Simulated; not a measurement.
Method: DFT PBE, scalar-relativistic, plane waves, PAW. Settings: cutoff 420 eV, Γ-centred meshes spaced at most about 0.3 Å⁻¹, and about 0.25 Å⁻¹ or finer for metals (2π included), Gaussian smearing. No spin polarisation.

These are static total energies at zero pressure.

Compare these two cells of LiHgS, each relaxed at this level.

A.

```yaml
crystal:
  lattice:
    - [3.30058, 0.00000, 0.00000]
    - [0.00000, 3.30058, 0.00000]
    - [0.00000, 0.00000, 6.70561]
  atoms:
    - { symbol: Li, position: [0.00000, 0.00000, 0.50000] }
    - { symbol: Hg, position: [0.00000, 0.00000, 0.00000] }
    - { symbol: S, position: [0.50000, 0.50000, 0.50000] }
```

B.

```yaml
crystal:
  lattice:
    - [3.64526, 0.00000, 0.00000]
    - [0.00000, 3.64526, 0.00000]
    - [0.00000, 0.00000, 5.19549]
  atoms:
    - { symbol: Li, position: [0.50000, 0.50000, 0.50000] }
    - { symbol: Hg, position: [0.00000, 0.00000, 0.00000] }
    - { symbol: S, position: [0.00000, 0.00000, 0.50000] }
```

Question: Which form is favoured at zero pressure, and by what margin per atom?

Answer: B is lower, by 267 meV/atom. A has space group P4/mmm (No. 123), 24.3 Å³/atom and no gap on its mesh; B has space group P4/mmm (No. 123), 23.0 Å³/atom and no gap. Counting S atoms around Hg and Li (those within 1.25 times the shortest such distance or 1.15 times the sum of covalent radii; the shortest distance is added where it is long for a bond), A has Li 4, Hg 8 from 4.1 Å and B has Li 4, Hg 2. In A, Li is surrounded by 4 S at 2.33 Å, 4 Li at 3.30 Å and 2 Hg at 3.35 Å; Hg has 4 Hg at 3.30 Å and 2 Li at 3.35 Å; around S lie 4 Li at 2.33 Å. In B, Li is surrounded by 4 S at 2.58 Å; Hg has 2 S at 2.60 Å; around S lie 4 Li at 2.58 Å and 2 Hg at 2.60 Å. Both come from invented guesses.

Weakly bound directions are ill-defined at this level, which has no dispersion term (P4/mmm at 24.3 Å³/atom), and this can change margins and order among such cells. Spin–orbit coupling, which can matter for Hg, is left out. In P4/mmm at 24.3 Å³/atom, P4/mmm at 23.0 Å³/atom an odd number of electrons in the primitive cell allows no gap without spin; a larger cell or a magnetic state could open one. Cells relaxed within their symmetry can be saddle points.
